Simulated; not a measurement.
A starting guess for MoN:

```
CELL_PARAMETERS angstrom
     -1.48917     1.48917     2.19500
      1.48917    -1.48917     2.19500
      1.48917     1.48917    -2.19500
ATOMIC_POSITIONS crystal
  Mo 0.50000 0.50000 0.00000
  N  0.00000 0.00000 0.00000
```
Starting moments (μB, in the order of the atoms Mo N): 2.0 0.0.

Question: What pressure does the unnamed program at the PBE level (PAW) find here?

Answer: 17.7 GPa.

Question: Cell and atoms are relaxed under the start's symmetry. What changes?

Answer: The volume grows by 4.6 % and the energy changes by -43 meV/atom; space group Fm-3m (from I4/mmm). Structure at the end of this first relaxation, on a coarse k-mesh:
```
CELL_PARAMETERS angstrom
     -1.53242     1.53242     2.16717
      1.53242    -1.53242     2.16717
      1.53242     1.53242    -2.16717
ATOMIC_POSITIONS crystal
  Mo 0.50000 0.50000 0.00000
  N  0.00000 0.00000 0.00000
```

The start of the workflow was typed in or built on a structure type; the Crystallography Open Database copy checked does not list it. COD files the formula under space group No. 186, so this cell is another polymorph or a model. Whether it is the stable phase at ambient conditions was not checked. The PBE relaxation kept the symmetry of its start; its stability against distortions is not shown here. The workflow began spin-polarised and lost its moments.

Potentials: the earlier of the program's two PAW sets.
